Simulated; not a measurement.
Question: Hill shear modulus from LDA minus that from PBE (% of the latter), each on its own relaxed cell (plane waves, PAW; no spin–orbit coupling, no Hubbard U), over 26 phases of the class «crystals with elements from indium on»: what sign and size do you expect?

Answer: Mean 14 %, median 13 %, mean absolute 14 %; eight in ten lie between 6 and 27 %, and 92 % are above zero.

Some cases that may be named, with their rank among the 26 from the lowest: MgTe, zinc blende -2 % (rank 2); SnO2, rutile 10 % (rank 8); BaO, rock salt 13 % (rank 13); BaZrO3, cubic perovskite 13 % (rank 14); NaI, rock salt 28 % (rank 24); KI, rock salt 30 % (rank 25).

The phases are those computed here (of each formula those with measured values and the lowest at some level), not a balanced benchmark, and neither functional is the truth. Pairs that end in unlike spin orders or unlike minima (c/a over 6 % apart, 30 % for weakly bound crystals), magnets with 4f shells, solids of gases and phases set aside for tests are left out, and so are metals.

1 hold 4f electrons in the valence, where a lower state may exist.

Unstable at this level: BaZrO3, cubic perovskite with LDA; BaZrO3, cubic perovskite with PBE. All cells were relaxed under the symmetry of their starts (and spin orders); stability against distortions was not tested throughout. Named crystals with no word on spin ran without spin polarisation. Scalar-relativistic: spin–orbit coupling is off unless named, which matters more the heavier the elements.

Potentials: the later of the program's two PAW sets.

The program is a plane-wave DFT code.
